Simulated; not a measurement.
Consider the following.

GaN:
```yaml
crystal:
  lattice:
    - [0.00000, 2.10844, 2.10844]
    - [2.10844, 0.00000, 2.10844]
    - [2.10844, 2.10844, 0.00000]
  atoms:
    - { symbol: N, position: [0.00000, 0.00000, 0.00000] }
    - { symbol: Ga, position: [0.50000, 0.50000, 0.50000] }
```

This is the r²SCAN-relaxed structure.

All from plane-wave PAW r²SCAN, unless another level is named. Predict the static dielectric constant ε0 (ions relaxed, cell fixed)?

52.4.

And the Bader charges?

N -1.76, Ga +1.76 e.

And the Born charges (a third of the trace)?

N -3.56, Ga +3.56 e.

And the electronic dielectric constant ε∞ (DFPT)?

7.30.

Space group Fm-3m (rock salt). This is a known high-pressure phase of the composition, computed here at zero pressure and temperature. The cell was relaxed with r²SCAN under the symmetry of its start; phonons on a q-mesh show no instability. Scalar-relativistic: spin–orbit coupling is off unless named, which matters more the heavier the elements.

Potentials: the later of the program's two PAW sets.
